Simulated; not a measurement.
SiGeO$_{3}$ in space group P4mm (No. 99; Si on 1b, Ge on 1a, O on 2c, O on 1b), r²SCAN+D4 (plane waves, PAW). The conduction-band minimum lies at Z, with 1 equivalent valley. Second derivatives d²E/dk² of the lowest band at one valley (eV·Å²), along Cartesian directions:

```
direction  d²E/dk²
---------  -------
[100]        15.86
[010]        15.86
[001]        21.83
[110]        15.86
[101]        18.85
[011]        18.85
```

Problem. Find the principal effective masses, the density-of-states mass and the conductivity mass.

Solution. Off-diagonal terms follow from H_xy = H[110] − (H_xx + H_yy)/2, and m*/mₑ = 7.620 eV·Å² over each eigenvalue: 0.35, 0.48, 0.48. One valley's DOS mass (m₁m₂m₃)^(1/3) = 0.43, conductivity mass 3/(Σ 1/mᵢ) = 0.43 mₑ.

Problem. What effective density of states Nc follows at 300 K for parabolic valleys?

Solution. Nc = 2.509e19 × 1 × (0.43)^(3/2) ≈ 7.1e18 cm⁻³.

The start of the workflow was typed in or built on a structure type; neither database checked (COD, Materials Project) lists it. Its standing as an ambient phase is unchecked. Symmetry was held in the r²SCAN+D4 relaxation; its stability against distortions is not shown here. Scalar-relativistic: spin–orbit coupling is off unless named, which matters more the heavier the elements.

Potentials: the earlier of the program's two PAW sets. The files were generated under PBE; for other functionals the program regenerates the frozen cores, and for LDA and PBEsol the local potential too.

Edges and masses are those of Kohn–Sham bands, whose gap is no quasiparticle gap.
